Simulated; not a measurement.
Be₂C:
```xyz
3
Lattice="0.0000 2.1550 2.1550 2.1550 0.0000 2.1550 2.1550 2.1550 0.0000" Properties=species:S:1:pos:R:3 pbc="T T T"
Be     3.2325     3.2325     3.2325
Be     1.0775     1.0775     1.0775
C      0.0000     0.0000     0.0000
```

Relaxed with PBEsol.

Task: Give the optical modes at the zone centre with their infrared activity from DFPT, the unnamed program at the PBEsol level (PAW).

Result: Transverse frequencies, without the LO–TO term; a row sums one degenerate level.

```
ω (cm⁻¹)  degeneracy  IR ((D/Å)²/amu)     activity  symmetry
--------  ----------  ---------------  -----------  --------
655                3            89.58           IR       T1u
709                3             0.00  IR-inactive       T2g
```

Task: How high does the top mode go among those that the LO–TO term moves?

Result: 941 cm⁻¹ for q along x.

Space group Fm-3m (fluorite or antifluorite type). Symmetry was held in the PBEsol relaxation.

Potentials: the earlier of the program's two PAW sets. The files were generated under PBE; for other functionals the program regenerates the frozen cores, and for LDA and PBEsol the local potential too.
